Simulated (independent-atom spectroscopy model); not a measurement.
X-ray reflectivity of WO₃ / InP

Model calculation of the specular X-ray reflectivity by Parratt recursion with Névot-Croce roughness and Henke factors; no beam divergence or background; θ is the grazing angle of incidence, not 2θ. Photon energy 8047.8 eV; layers from the top.

```tsv
layer	density (g/cm³)	thickness (nm)	roughness of its top (nm)
WO₃	6.52	5.6	0.42
InP	4.81	substrate	0.38
```

(θ (°), log₁₀ R): (0.100, -0.02), (0.150, -0.03), (0.200, -0.05), (0.250, -0.08), (0.300, -0.25), (0.350, -0.72), (0.400, -1.03), (0.450, -1.29), (0.500, -1.54), (0.550, -1.78), (0.600, -2.01), (0.650, -2.25), (0.700, -2.49), (0.750, -2.72), (0.800, -2.91), (0.850, -3.06), (0.900, -3.15), (0.950, -3.21), (1.000, -3.24), (1.050, -3.28), (1.100, -3.32), (1.150, -3.38), (1.200, -3.46), (1.250, -3.55), (1.300, -3.67), (1.350, -3.80), (1.400, -3.94), (1.450, -4.10), (1.500, -4.26), (1.550, -4.40), (1.600, -4.50), (1.650, -4.56), (1.700, -4.58), (1.750, -4.59), (1.800, -4.59), (1.850, -4.60), (1.900, -4.64), (1.950, -4.68), (2.000, -4.75), (2.050, -4.84)

The reflectivity stays below one half from 0.35° on. Away from its ends the grid shows no minima deeper than 0.02 in log₁₀ R, and log₁₀ R is -4.8 at 2.05°.
